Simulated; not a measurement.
Candidates compared on computed values. A film clamped on a beam works by its effective transverse coefficient e₃₁,f, which adds the part that comes from the free strain along the normal.

The reference row is ZnO. c-oriented films; the sign of axis 3 is chosen so that e₃₃ is positive. Field 20 V/μm.

Computed with a plane-wave PAW program. e₃₁, e₃₃, C₁₃, C₃₃: r²SCAN, relaxed-ion tensors by finite strain, axis 3 along c; ε₃₃: r²SCAN, linear response at fixed cell.

Started from generated or typed cells, with no claim that the phase is known: 4H-GaN; 6H-ZnO. Runs started from generated or typed cells of the structure named: ZnO. Spin–orbit coupling is left out unless named.

```tsv
crystal	e₃₁ (C/m²)	e₃₃ (C/m²)	C₁₃ (GPa)	C₃₃ (GPa)	ε₃₃ (static)
4H-GaN	−0.31	0.57	92	407	10.2
ZnO (wurtzite), reference	−0.64	1.27	113	221	9.66
LiTaO3 (R3c)	0.02	1.69	85	285	33.9
6H-ZnO	−0.54	1.06	108	234	9.36
LiNbO3	0.42	1.73	69	241	24.3
```

Model: e₃₁,f = e₃₁ − e₃₃ C₁₃/C₃₃; d₃₃,f = e₃₃/C₃₃; stress = |e₃₁,f| × field; figure = e₃₁,f²/(ε₀ε₃₃) = e₃₁,f²/(0.008854 ε₃₃) in GPa.

Q: Work out e₃₁,f, d₃₃,f, film stress and harvesting figure for LiTaO3.

A: 
e₃₁,f = 0.02 − 1.69 × 85/285 = −0.484 C/m²; d₃₃,f = 1000 × 1.69/285 = 5.9 pm/V; film stress: |−0.484| × 20 = 9.7 MPa; harvesting figure: (−0.484)²/(0.008854 × 33.9) = 0.78 GPa.

Q: Put the candidates in order of harvesting figure, highest first.

A: The same steps for every row:

| crystal | e₃₁,f (C/m²) | d₃₃,f (pm/V) | film stress (MPa) | harvesting figure (GPa) |
|---|---|---|---|---|
| 4H-GaN | −0.439 | 1.4 | 8.8 | 2.1 |
| ZnO (wurtzite), reference | −1.289 | 5.7 | 26 | 19 |
| LiTaO3 (R3c) | −0.484 | 5.9 | 9.7 | 0.78 |
| 6H-ZnO | −1.029 | 4.5 | 21 | 13 |
| LiNbO3 | −0.075 | 7.2 | 1.5 | 0.026 |

By harvesting figure (highest first): ZnO (19 ± 4.5), 6H-ZnO (13 ± 3.0), 4H-GaN (2.1 ± 0.50), LiTaO3 (0.78 ± 0.25), LiNbO3 (0.026 ± 0.060). The ± follows from allowances picked for this note (e₃₁ 12 %, e₃₃ 12 %, C₁₃ 5 %, C₃₃ 5 %, ε₃₃ 8 %, 12 % for the model), carried to first order and added in quadrature; ≈ joins neighbours closer than their two ± added in quadrature. On this figure 0 of 4 candidates do clearly better than the reference.

Single-domain 0 K values; domain walls add much in ferroelectric films. Where several phases of a formula are at hand, those over 0.1 eV/atom above the lowest were not drawn (by r²SCAN where it compared them, else by the largest value; a layered or molecular lowest phase counts only with a dispersion term); other phases could lie lower still. Rows were sampled with a lean to familiar crystals, related or not, whatever their agreement with measurement; tables with many equal figures were not kept. Limits of the draw: polar uniaxial crystals, |e₃₃| over 0.1 C/m², ε₃₃ under 300; no unfamiliar magnets, and cubic perovskites only if shown or known to be stable. As a rule kept out of such tables: 4f compounds, open-shell compounds run without a Hubbard term, cells found unstable in the tests at hand, cells close to a higher symmetry, and runs set to a pressure or over 12 % in volume from the crystal's fullest run.
